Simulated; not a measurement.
Simulated powder pattern, Ag Kα, λ = 0.560885 Å (kinematic, ideal powder, no thermal factors, no anomalous dispersion; the 30 strongest lines at most, above 1 %, up to 2θ = 30°):

| 2θ (°) | I/Imax (%) |
|---|---|
| 7.66 | 11 |
| 10.84 | 100 |
| 12.52 | 31 |
| 13.28 | 5.7 |
| 14.69 | 5.1 |
| 15.98 | 9.9 |
| 17.17 | 3.0 |
| 17.74 | 44 |
| 18.29 | 2.8 |
| 19.35 | 6.3 |
| 20.35 | 5.3 |
| 20.83 | 34 |
| 21.31 | 7.3 |
| 21.77 | 6.6 |
| 22.22 | 2.7 |
| 22.67 | 1.8 |
| 23.11 | 4.0 |
| 23.54 | 2.3 |
| 24.79 | 3.1 |
| 25.19 | 5.1 |
| 25.59 | 5.0 |
| 25.98 | 3.0 |
| 26.36 | 3.0 |
| 26.74 | 2.0 |
| 27.12 | 4.5 |
| 27.49 | 9.3 |
| 28.22 | 6.7 |
| 28.93 | 1.6 |
| 29.28 | 3.2 |
| 29.97 | 3.1 |

The pattern belongs to a structure relaxed with DFT-PBE with PAW potentials.

Question: Which of these materials gives this?
(A) In2O3, bixbyite
(B) SiO2, Pbca (Si on 8c, O on 8c, O on 8c)
(C) HfSiO4, I4_1/amd (Hf on 4a, Si on 4b, O on 16h)
(D) IrO2, P6_3/mmc (Ir on 2c, O on 4f)

Answer: A, In2O3, bixbyite

Question: Give the lattice parameters.

Answer: a = 10.289 Å.

Space group Ia-3 (bixbyite). Symmetry was held in the PBE relaxation.

Potentials: the later of the program's two PAW sets.
